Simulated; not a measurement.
Infrared lines of transverse zone-centre modes from PBEsol (plane waves, PAW):

ω (cm⁻¹): 112 (m), 161 (m), 212 (vs), 230 (s), 242 (vs), 260 (s), 290 (m), 292 (s), 365 (w), 449 (vw), 545 (vs), 550 (s), 579 (w)

### Question
Which compound is it?
(A) CaTiO3, R3c (Ca on 6a, Ti on 6a, O on 18b)
(B) Sc4N3O, Pm-3m (Sc on 3c, Sc on 1a, O on 1b, N on 3d)
(C) LaNiO3, R-3c (La on 6a, Ni on 6b, O on 18e)
(D) Bi2TeO2, P-3m1 (Bi on 2d, Te on 1b, O on 2d)

### Answer
A, CaTiO3, R3c (Ca on 6a, Ti on 6a, O on 18b)

The start of the workflow was typed in or built on a structure type; neither database checked (COD, Materials Project) lists it. COD files the formula under space group No. 11, 62, 65, 140, 221. Its standing as an ambient phase is unchecked. Symmetry was held in the PBEsol relaxation; whether a distortion lowers the energy is not shown. The workflow began spin-polarised and lost its moments.

Potentials: the earlier of the program's two PAW sets. The files were generated under PBE; for other functionals the program regenerates the frozen cores, and for LDA and PBEsol the local potential too.
